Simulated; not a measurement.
A distorted cell of LuIn3 (Cu3Au type):

```yaml
crystal:
  lattice:
    - [4.40134, 0.00000, 0.00000]
    - [0.00000, 4.40134, 0.00000]
    - [0.00000, 0.00000, 4.57739]
  atoms:
    - { symbol: Lu, position: [0.00000, 0.00000, 0.00000] }
    - { symbol: In, position: [0.50000, 0.00000, 0.50000] }
    - { symbol: In, position: [0.00000, 0.50000, 0.50000] }
    - { symbol: In, position: [0.50000, 0.50000, 0.00000] }
```

Method: PBEsol (plane waves to 420 eV, PAW, scalar-relativistic). k mesh 10×10×10 (Γ-centred), Fermi-Dirac smearing 0.05 eV. E stands for the smeared free energy. Compression counts positive. With partly filled bands, the response to shear is sensitive to the k mesh, so small differences along c/a are uncertain. LuIn3 is run without spin polarisation. LuIn3 was relaxed with its symmetry unable to fall.

### Question
Give the stress tensor in GPa and the pressure.

### Answer
```
    3.9      0.0      0.0
    0.0      3.9      0.0
    0.0      0.0      1.1
```
The pressure, a third of the trace, is 2.9 GPa.

### Question
It is the relaxed cell deformed to V/V₀ = 0.960, (c/a)/(c/a)₀ = 1.040, c along z, fractional positions held. What is its energy relative to the relaxed cell?

### Answer
13 meV/atom.

(A scan under strain: stresses follow from slopes of the energy per volume, elastic moduli from its curvatures.)
